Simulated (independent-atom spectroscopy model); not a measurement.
PW: electron backscattering and penetration

Material: PW, density 12.399 g/cm³ (from a cell in the Crystallography Open Database). Monte Carlo simulation with 6000 electron tracks, free-atom Dirac elastic cross sections and the Joy-Luo stopping power; no straggling, secondaries or channelling.

Input settings:

```yaml
task: "sem"
elements: ["P", "W"]
counts: [1, 1]
density: 12.399   # g/cm^3
beam_energy: [3, 10, 15]   # keV
tilt: 60   # deg
```

Beam tilt 60° from the normal.

```csv
beam (keV),backscatter coefficient,mean exit energy / beam energy,depth holding 99 % of tracks (nm),median deposition depth (nm),radius holding 90 % of exits (nm)
3,0.56,0.76,43,9.4,25
10,0.59,0.80,240,60,140
15,0.60,0.82,450,120,250
```

Run: 0.69 s of CPU time on 1 thread of Intel(R) Xeon(R) Processor @ 2.60GHz (shared host), peak memory 0.87 GiB.
